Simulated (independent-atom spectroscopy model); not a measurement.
**Simulated characterisation of H₇NF₄**

Density 1.627 g/cm³ (from a DFT-relaxed cell); formula mass 97.1 g/mol; mass fractions H 7.3 %, N 14.4 %, F 78.3 %.

**Electron-excited X-ray lines.** Line intensities are computed for a thin foil, without absorption or detector efficiency. Only a fixed set of main lines is modelled (Kα, Kβ; from Sc Lℓ, Lη, Lα, Lβ1-4,6,15, Lγ1-3; from Gd Mα and Mβ, which are rough), and Siegbahn partners within 80 eV are merged at their weighted mean. Lines under 0.5 % are left out.

Conditions: 60 keV beam, spectrum up to 20 keV.

```csv
energy (keV),assignment,relative intensity
0.392,"N Kα1,2",19.6
0.677,"F Kα1,2",100.0
```

**Photoelectron survey.** Peak areas are calculated for a homogeneous solid (computed cross sections, dipole angular factors, TPP-2M paths, tabulated binding energies of the elements, no chemical shifts). The TPP-2M gap parameter is set to 0, which shortens the paths if the solid is an insulator. Listed are full shells bound by more than 14 eV, with kinetic energy above 150 eV and area above 1 % of the strongest (a doublet is listed only if both partners pass the cuts on binding and kinetic energy, and then whole if its stronger partner passes 1 %); Auger lines and the 2s levels of N, O and F are left out, and shallow levels are bands in real solids.

Conditions: photon energy 1253.6 eV, 54.7° between source and analyser.

Peaks as binding energy (eV) (assignment, relative intensity): 401.6 (N 1s, 14.1), 685.4 (F 1s, 100.0).

**Photon attenuation.** Computed as the mass-weighted sum of elemental attenuation coefficients from the Elam tables.

| hν (keV) | μ/ρ (cm²/g) | half-value layer (mm) | photo (%) | coherent (%) | incoherent (%) |
| --- | --- | --- | --- | --- | --- |
| 3.67 | 137.9 | 0.0309 | 99.3 | 0.6 | 0.1 |
| 8.048 | 13.41 | 0.318 | 96.4 | 2.7 | 0.9 |
| 10 | 7.012 | 0.608 | 94.2 | 3.9 | 2.0 |
| 15 | 2.157 | 1.98 | 85.7 | 7.1 | 7.1 |
| 40 | 0.2796 | 15.2 | 28.0 | 11.9 | 60.1 |
| 50 | 0.2264 | 18.8 | 16.7 | 9.9 | 73.4 |
| 53.1 | 0.2165 | 19.7 | 14.3 | 9.3 | 76.4 |
| 59.54 | 0.2012 | 21.2 | 10.6 | 8.1 | 81.3 |
| 150 | 0.1404 | 30.3 | 0.7 | 2.0 | 97.2 |
| 221 | 0.1232 | 34.6 | 0.2 | 1.1 | 98.7 |

**Electron mean free paths.** Computed with TPP-2M (inelastic) and free-atom Dirac partial waves (elastic, transport); the effective attenuation length for overlayers is L = λ(1 − 0.738 ω) with albedo ω = λ/(λ + λ_tr). The TPP-2M gap parameter is set to 0, which shortens the paths if the solid is an insulator. Both formulas are extrapolated above 2 keV.

TPP-2M valence count per formula unit: 40; free-electron plasmon energy 23.6 eV.

```
energy (eV)  inelastic λ (nm)  elastic (nm)  transport (nm)  albedo  attenuation length (nm)
        200             0.983          1.11            2.66   0.270                    0.787
        337              1.34          1.59            5.46   0.197                     1.15
        500              1.75          2.08            9.67   0.154                     1.55
        700              2.24          2.65            16.1   0.122                     2.04
       1400              3.83          4.54            49.2   0.072                     3.63
       1960              5.02          5.99            86.5   0.055                     4.82
       2000              5.10          6.10            89.4   0.054                     4.90
       3000              7.12          8.68             180   0.038                     6.92
```
